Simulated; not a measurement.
MnGe$_{2}$P$_{4}$:
```yaml
crystal:
  lattice:
    - [3.61136, 0.00000, 0.00000]
    - [-1.80568, 3.12753, 0.00000]
    - [0.00000, 0.00000, 45.00000]
  atoms:
    - { symbol: P, position: [0.33333, 0.66667, 0.39867] }
    - { symbol: Ge, position: [0.66667, 0.33333, 0.42252] }
    - { symbol: P, position: [0.66667, 0.33333, 0.47449] }
    - { symbol: Mn, position: [0.00000, 0.00000, 0.50000] }
    - { symbol: P, position: [0.33333, 0.66667, 0.52551] }
    - { symbol: Ge, position: [0.33333, 0.66667, 0.57748] }
    - { symbol: P, position: [0.66667, 0.33333, 0.60133] }
```
The run is spin-polarised; directions of the spins, atom by atom: 0 0 0 ↑ 0 0 0.
The layer is periodic in x and y and isolated along z.

Relaxed with PBE.

Task: All from plane-wave PAW PBE, unless another level is named. Give the electronic character.

Result: metallic.

Task: Give the work function.

Result: 5.17 eV.

Space group P-3m1 (MA2Z4 (octahedral core, outer Z over the far inner Z)-type). The layer was typed in or built on a layer type; whether it exists free-standing was not checked. The PBE relaxation kept the symmetry of its start; whether a distortion lowers the energy is not shown. Magnetic state: ferromagnetic, chosen from 3 collinear starts compared on coarse meshes (ties went to the first, and starts can fall back to one state), not a proven ground state.

Potentials: the later of the program's two PAW sets.
